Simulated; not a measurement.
### Question
Band gap from LDA minus that from r²SCAN+D4 (eV), each on its own relaxed cell (plane waves, PAW; no spin–orbit coupling, no Hubbard U), over 14 phases of the class «halides»: what sign and size do you expect?

### Answer
Mean -0.65 eV, median -0.60 eV, mean absolute 0.65 eV; eight in ten lie between -0.84 and -0.52 eV, and 0 % are above zero.

Some cases that may be named, with their rank among the 14 from the lowest: MgI2, CdI2 type -0.87 eV (rank 2); LiF, P6_3/mmc (Li on 2c, F on 2d) -0.72 eV (rank 4); H4IN, Imm2 (H on 4c, H on 4d, I on 2b, N on 2a) -0.61 eV (rank 7); CuI, P4/nmm (Cu on 2b, I on 2c) -0.60 eV (rank 8); H4BrN, P4/nmm (H on 8i, Br on 2c, N on 2a) -0.50 eV (rank 13); TiH8N2F6, P-3m1 (Pearson symbol hP17) -0.43 eV (rank 14).

The phases are those computed here (of each formula those with measured values and the lowest at some level), not a balanced benchmark, and neither functional is the truth. Pairs that end in unlike spin orders or unlike minima (c/a over 6 % apart, 30 % for weakly bound crystals), magnets with 4f shells, solids of gases and phases set aside for tests are left out.

Built on a structure type that need not be the filed one of that space group: CuI, P4/nmm (Cu on 2b, I on 2c). Typed or built starts, not in the databases checked: LiF, P6_3/mmc (Li on 2c, F on 2d). Not the usual ambient phase: LiF, P6_3/mmc (Li on 2c, F on 2d); CuI, P4/nmm (Cu on 2b, I on 2c). Standing as an ambient phase not checked: H4IN, Imm2 (H on 4c, H on 4d, I on 2b, N on 2a); H4BrN, P4/nmm (H on 8i, Br on 2c, N on 2a); TiH8N2F6, P-3m1 (Pearson symbol hP17). Began spin-polarised and lost the moments: CuI, P4/nmm (Cu on 2b, I on 2c) with r²SCAN+D4. Weakly bound layers, chains or molecules computed without a dispersion correction, so cells and soft constants are ill determined: MgI2, CdI2 type with LDA; CuI, P4/nmm (Cu on 2b, I on 2c) with LDA. The ammonium salts are ionic crystals. Unstable at this level: H4IN, Imm2 (H on 4c, H on 4d, I on 2b, N on 2a) with LDA; H4IN, Imm2 (H on 4c, H on 4d, I on 2b, N on 2a) with r²SCAN+D4; TiH8N2F6, P-3m1 (Pearson symbol hP17) with LDA. All cells were relaxed under the symmetry of their starts (and spin orders); stability against distortions was not tested throughout. Named crystals with no word on spin ran without spin polarisation. Spin–orbit coupling is left out wherever it is not named.

Potentials: the later of the program's two PAW sets.

The program is a plane-wave DFT code.
